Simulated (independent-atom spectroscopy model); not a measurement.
# X-ray reflectivity of Ti / Si

Calculated: specular X-ray reflectivity by Parratt recursion with Névot-Croce roughness and Henke factors; no beam divergence or background; θ is the grazing angle of incidence, not 2θ. Photon energy 8047.8 eV; layers from the top.

```
layer  density (g/cm³)  thickness (nm)  roughness of its top (nm)
   Ti             3.99            8.34                       0.84
   Si             2.33       substrate                       0.92
```

```tsv
θ (°)	log₁₀ R
0.1	-0.03
0.15	-0.05
0.2	-0.09
0.25	-0.41
0.3	-0.71
0.35	-1.02
0.4	-1.35
0.45	-1.73
0.5	-2.16
0.55	-2.63
0.6	-3.01
0.65	-3.09
0.7	-3.05
0.75	-3.06
0.8	-3.13
0.85	-3.26
0.9	-3.45
0.95	-3.71
1	-4.02
1.05	-4.35
1.1	-4.61
1.15	-4.67
1.2	-4.64
1.25	-4.64
1.3	-4.70
1.35	-4.81
1.4	-4.98
1.45	-5.20
1.5	-5.47
1.55	-5.77
1.6	-6.03
1.65	-6.17
1.7	-6.21
1.75	-6.23
1.8	-6.30
1.85	-6.41
1.9	-6.57
1.95	-6.78
2	-7.03
2.05	-7.30
2.1	-7.57
2.15	-7.77
2.2	-7.89
2.25	-7.97
2.3	-8.06
2.35	-8.19
2.4	-8.35
2.45	-8.55
2.5	-8.79
```

The reflectivity stays below one half from 0.25° on. Away from its ends the grid shows 2 minima deeper than 0.02 in log₁₀ R, and log₁₀ R is -8.8 at 2.5°.
